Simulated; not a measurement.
## How the vibrations of Ti₃Al₅ change with volume

Method: DFT LDA, scalar-relativistic, plane waves, PAW. Settings: 420 eV plane-wave cutoff, Γ-centred 10×10×4 mesh, Fermi-Dirac smearing of 0.15 eV. No spin polarisation. Phonons by linear response, acoustic sum rule imposed.

Equilibrium structure at this level:
```cif
data_structure
_symmetry_space_group_name_H-M 'P4/mmm'
_symmetry_Int_Tables_number 123
_cell_length_a 3.8548
_cell_length_b 3.8548
_cell_length_c 8.1886
_cell_angle_alpha 90.000
_cell_angle_beta 90.000
_cell_angle_gamma 90.000
_cell_volume 121.68
loop_
_atom_site_label
_atom_site_type_symbol
_atom_site_symmetry_multiplicity
_atom_site_Wyckoff_symbol
_atom_site_fract_x
_atom_site_fract_y
_atom_site_fract_z
_atom_site_occupancy
Ti1 Ti 1 b 0.00000 0.00000 0.50000 1
Ti2 Ti 1 c 0.50000 0.50000 0.00000 1
Ti3 Ti 1 d 0.50000 0.50000 0.50000 1
Al1 Al 4 i 0.00000 0.50000 0.25229 1
Al2 Al 1 a 0.00000 0.00000 0.00000 1
```

In a metal, frequencies depend on the k mesh and the smearing, soft modes most.

Cells at 0.98 and 1.02 times the equilibrium volume were relaxed in shape and atoms as far as symmetry leaves them free; γ = −d ln ν / d ln V, modes matched by rank.

(1) Give the optical frequencies at Γ (cm⁻¹) at the three volumes and the mode Grüneisen parameters.

(2) What pressures hold the two strained cells, and what bulk modulus follows?

Results:

(1)
```csv
0.98 V,V,1.02 V,γ,degeneracy
140,135,130,1.77,1
183,177,171,1.58,2
206,200,194,1.43,2
237,229,221,1.77,1
263,256,248,1.48,2
291,284,277,1.29,1
295,286,278,1.53,1
296,287,278,1.50,1
300,292,285,1.33,2
302,293,285,1.41,1
327,317,307,1.56,2
340,327,315,1.90,1
342,331,320,1.67,2
356,344,331,1.83,2
```

(2) 2.53 GPa at 0.98 V and -2.28 GPa at 1.02 V, so B = −dP/d ln V ≈ 120 GPa.

Wall times, where recorded: LDA fixed-volume relaxation (2 runs, 8 atoms), 19 to 21 s each; LDA cell relaxation (8 atoms), 79 s; LDA phonon run (3 runs), 2.3 to 2.7 min each. They ran on 2 threads of various AMD EPYC and Intel Xeon processors. Launch command: `dft run input.yaml --threads 2 --pin off --max-ram 6144MiB --backend cpu --events-out ev --progress --plain --runs-dir out`. This isn't a like-for-like benchmark. The hosts were shared, and the program was a development build.
